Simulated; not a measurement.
YB$_{2}$, first-principles data

YB2:
```
YB2
1.0
   -1.40722     1.40722     4.55583
    1.40722    -1.40722     4.55583
    1.40722     1.40722    -4.55583
Y B
1 2
Direct
  0.00000   0.00000   0.00000
  0.28494   0.28494   0.00000
  0.71506   0.71506   0.00000
```

Space group I4/mmm (No. 139), MoSi2 or CaC2 type; conventional cell a = b = 2.814 Å, c = 9.112 Å, α = β = γ = 90.00°.

Method: plane-wave PAW PBEsol. Geometry: relaxed at this level of theory. Other levels are named where they apply.

### Cell and energy

| Quantity | Result |
|---|---|
| Volume per atom | 12.03 Å³ |
| Density | 5.09 g/cm³ |
| Formation energy from the elements (no fitted shifts) | 0.66 eV/atom |

### Electronic structure

| Item | Value |
|---|---|
| Electronic character | metallic (no gap) |
| Density of states at the Fermi level | 0.45 states/eV per atom (mean over ±0.08 eV) |
| Gap with spin–orbit coupling | none (metallic) |

### Mechanics

| Item | Value |
|---|---|
| Bulk modulus (Birch–Murnaghan fit) | 128 GPa |
| Pressure derivative B′ | 4.0 |

### Phonons

| Item | Value |
|---|---|
| Highest zone-centre frequency | 521 cm⁻¹ |
| Zone-centre stability | unstable, softest mode 357i cm⁻¹ |

The cell is a constructed one: a structure type filled with these elements; neither database checked (COD, Materials Project) lists it. COD files the formula under space group No. 191, so this cell is another polymorph or a model. Whether it is the stable phase at ambient conditions was not checked. The PBEsol relaxation kept the symmetry of its start. No spin polarisation was allowed. As this level gives no gap, phonon frequencies hold no LO–TO term and depend on the k-mesh and smearing (Fermi–Dirac, 0.1 eV here). The references are the lowest solids computed at this level, not always the standard phases. Scalar-relativistic: spin–orbit coupling is off unless named, which matters more the heavier the elements.

Potentials: the earlier of the program's two PAW sets. The files were generated under PBE; for other functionals the program regenerates the frozen cores, and for LDA and PBEsol the local potential too.
